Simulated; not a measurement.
## Sr3CoN3: field gradients at two levels of theory

Cell: a computed structure from the Materials Project (it need not be an observed phase), its atoms then relaxed with PBE in this cell.

```cif
data_Sr3CoN3
_symmetry_space_group_name_H-M 'P6_3/m'
_symmetry_Int_Tables_number 176
_cell_length_a 7.5925
_cell_length_b 7.5925
_cell_length_c 5.2777
_cell_angle_alpha 90.000
_cell_angle_beta 90.000
_cell_angle_gamma 120.000
loop_
_atom_site_label
_atom_site_type_symbol
_atom_site_symmetry_multiplicity
_atom_site_Wyckoff_symbol
_atom_site_fract_x
_atom_site_fract_y
_atom_site_fract_z
Sr Sr 6 h 0.9161 0.6386 0.2500
Co Co 2 c 0.6667 0.3333 0.7500
N N 6 h 0.8850 0.5752 0.7500
```

One atom of each set is listed.

First run. Level of theory: DFT, PBE, plane waves and PAW, scalar-relativistic, collinear spin, 420 eV cutoff, Γ-centred 5×5×6 k-points, Fermi–Dirac smearing 0.05 eV. Start moments as typed (μB): 4 on each Co, none on the rest. The program fits them to the shells of the files, so those used differ somewhat.

| site | V_zz (10²¹ V/m²) | η | m (μB) |
| --- | --- | --- | --- |
| Sr | 8.12 | 0.10 | 0.01 |
| Co | -9.98 | 0.00 | 0.76 |
| N | -1.48 | 0.80 | 0.11 |

Second run. The same atoms and settings, except that the functional is r2SCAN and the cutoff is 500 eV.

(1) What does the second run give?

Answers

(1) 

```tsv
site	V_zz	η	change of V_zz	m (μB)
Sr	8.89	0.19	+0.77	0.02
Co	9.42	0.00	+19.40	1.93
N	-1.29	0.79	–	0.24
```

The largest change of V_zz along a kept axis is on Co, from -9.98 to 9.42. In per cent, |V_zz| changes by +9 on Sr (all sites that start above 2, bar those whose gradient vanishes or changes sign or whose main axis turns by over 40°). On Sr V_xx and V_yy change places (or their axes turn by over 50°), so the two values of η hide a larger change. V_zz changes sign on Co (same axis). On N the largest principal value lies along another axis in the second run, so the two V_zz can't be compared directly. The absolute magnetisation of the cell goes from 3.0 to 7.3 μB.

With no gap above 0.1 eV, as in a metal, the gradients can converge slowly in k. Without spin–orbit coupling (the program notes it for Sr) the gradients can shift by some per cent, and by up to a factor of two, as the program warns. Semilocal functionals can leave a metal where correlation in the d or f shell opens a gap in the real compound, and that would change the values at and beside Co. With these PAW files V_zz is typically within 2 to 3 % of all-electron values, but misses above 10 % occur on Co. All moments are parallel here, as the start or the cell imposes; many such compounds order antiparallel, where fields and spin densities carried over to other atoms largely cancel.
For the first run: The run lost most of its start moments on Co; a state with other moments may lie lower. The magnetic order is the one that the run reached from its start moments, not necessarily the measured one (the real compound may not order at all).
For the second run: The largest force is 0.8 eV/Å, so the atoms aren't at the calculated equilibrium and relaxing them would move these values. The program didn't check the stability of this electronic state in full, so a lower one may lie near. The magnetic order is the one that the run reached from its start moments, not necessarily the measured one.

Time and hardware: of two timed runs behind this (inputs of 14 atoms), the shorter took 8.9 min of wall time and the longer 9.8 min, on one thread of Intel Xeon at 2.5 GHz (Skylake/Cascade Lake). Launch command: `dft run input.yaml --threads 1 --pin off --max-ram 3072MiB --backend cpu --events-out ev --progress --plain --runs-dir out`. The hosts were shared with other jobs. The program was a development build.
